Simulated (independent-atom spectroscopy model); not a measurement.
**X-ray fluorescence of SrPd₃O₄**

Material: SrPd₃O₄, density 7.907 g/cm³ (from a cell in the Crystallography Open Database). Simulated primary fluorescence of a thick homogeneous sample (Sherman equation, xraylib cascade cross sections); no secondary enhancement or detector response. Only a fixed set of main lines is modelled (Kα, Kβ; from Sc Lℓ, Lη, Lα, Lβ1-4,6,15, Lγ1-3; from Gd Mα and Mβ, which are rough), and Siegbahn partners within 80 eV are merged at their weighted mean. Lines under 1 keV or 0.3 % are left out.

Conditions: 17.479 keV photons, incidence 60°, take-off 40° from the surface.

```
energy (keV)  assignment  relative intensity  depth (μm)
       2.838    Pd Lα1,2                0.34         1.1
      14.142    Sr Kα1,2               100.0          14
      15.832    Sr Kβ1,3                18.7          16
      16.085      Sr Kβ2                 2.4          17
```

The depth is the 1/e sampling depth of each line in this geometry.

Task: How do the shares of the listed intensity compare with the atomic fractions?

Result: Sr: 99.7 % of the intensity, 12.5 % of the atoms; Pd: 0.3 % of the intensity, 37.5 % of the atoms. Excitation, fluorescence yield and absorption in the matrix differ from line to line. No peak is listed for O (not excited, outside the range or under the cut).
